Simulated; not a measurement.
HgO (space group Pnma)

```
HgO
1.0
    6.61388     0.00000     0.00000
    0.00000     5.55467     0.00000
    0.00000     0.00000     3.58052
Hg O
4 4
Cartesian
  4.06712   4.16600   2.67471
  2.54676   1.38867   0.90581
  5.85369   1.38867   0.88445
  0.76018   4.16600   2.69607
  5.71027   4.16600   0.27557
  0.90360   1.38867   3.30495
  4.21054   1.38867   2.06583
  2.40334   4.16600   1.51469
```

E(V) scan at fixed shape, V₀ the volume above. The atoms relax within the cell's symmetry.

All values below come from PBEsol (plane waves to 420 eV, PAW, scalar-relativistic). k mesh 5×6×9 (Γ-centred), Fermi-Dirac smearing 0.05 eV. E stands for the smeared free energy. Compression counts positive. With the shape held, the modulus is that of even scaling; a crystal free to change shape is softer. HgO was relaxed with its symmetry unable to fall. Spin-orbit coupling is left out, though Hg is heavy. ΔE is measured from the relaxed starting cell.

```json
[
 {"V (Å³/atom)": "15.456", "ΔE (meV/atom)": "9.3"},
 {"V (Å³/atom)": "15.653", "ΔE (meV/atom)": "5.7"},
 {"V (Å³/atom)": "15.851", "ΔE (meV/atom)": "3.1"},
 {"V (Å³/atom)": "16.048", "ΔE (meV/atom)": "1.3"},
 {"V (Å³/atom)": "16.245", "ΔE (meV/atom)": "0.3"},
 {"V (Å³/atom)": "16.443", "ΔE (meV/atom)": "0.0"},
 {"V (Å³/atom)": "16.640", "ΔE (meV/atom)": "0.3"},
 {"V (Å³/atom)": "16.837", "ΔE (meV/atom)": "1.2"},
 {"V (Å³/atom)": "17.035", "ΔE (meV/atom)": "withheld"},
 {"V (Å³/atom)": "17.232", "ΔE (meV/atom)": "4.5"},
 {"V (Å³/atom)": "17.429", "ΔE (meV/atom)": "6.8"}
]
```

**Question.** Fit a third-order Birch-Murnaghan form (E₀, V₀, B₀, B₀′ free) to the given rows and predict ΔE at V = 17.035.

**Answer.** Least squares on the 10 given rows: ΔE = E₀ + (9V₀B₀/16)·y²·[2 + (B₀′ − 4)y], y = (V₀/V)^(2/3) − 1, with V₀ = 16.437 Å³/atom, B₀ = 42.95 GPa (160.2 GPa = 1 eV/Å³; the term in eV is multiplied by 1000), B₀′ = 7.31, E₀ = -0.01 meV/atom; root-mean-square residual 0.01 meV/atom. At 17.035 the fit gives 2.6 meV/atom; the calculation gives 2.6 meV/atom, the same to the digits shown. For the pressure the fit gives -1.35 GPa against the computed -1.34 GPa.

(Under strain, the slope of the energy per volume gives the stress and its curvature an elastic modulus.)
